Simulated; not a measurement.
**Is this BiTe₃ stable against decomposition?**

Method: DFT PBE, scalar-relativistic, plane waves, PAW. All cells share a 420 eV cutoff and Γ-centred k meshes spaced about 0.3 Å⁻¹ or finer (0.25 for metals, 2π included). No spin polarisation.

Formation energies are uncorrected and refer to the elements' standard structures at the same level.

All energies are static (0 K, no zero-point motion). No dispersion correction is applied, so the spacing and binding between layers, chains or molecules are poorly described (Bi2Te3 R-3m). Spin–orbit coupling, which can matter for Bi and Te, is left out. In BiTe3 Im-3m an odd number of electrons in the primitive cell allows no gap without spin; a larger cell or a magnetic state could open one. The reference form of Te is held partly by dispersion forces, which this level lacks.

The competitors are the elements and 6 reference phases of this chemical system (from databases or known types: Bi2Te, Bi2Te3, Bi4Te3, Bi8Te9, BiTe, BiTe3), relaxed at the same level; other known phases may be missing.

The candidate was reached from: random cell.

```
Bi Te
1.0
    -3.22486    3.22486    3.22486
     3.22486   -3.22486    3.22486
     3.22486    3.22486   -3.22486
Bi Te
1 3
Direct
  0.00000 0.00000 0.00000
  0.00000 0.50000 0.50000
  0.50000 0.00000 0.50000
  0.50000 0.50000 0.00000
```

Problem. Where does it stand against these competitors?

Solution. Not stable. Its formation energy is -0.040 eV/atom. The lowest competing mixture at this composition is this:

| phase | space group | source | share of atoms | ΔE_f (eV/atom) |
| --- | --- | --- | --- | --- |
| Te | - | element | 0.3750 | 0.000 |
| Bi2Te3 | R-3m (No. 166) | COD | 0.6250 | -0.241 |

The mixture lies at -0.151 eV/atom, and the candidate lies 111 meV/atom above it. The candidate matches no cell in the subsets of the Crystallography Open Database and the Materials Project at hand. It is metastable at best. Phonons aren't part of this comparison.
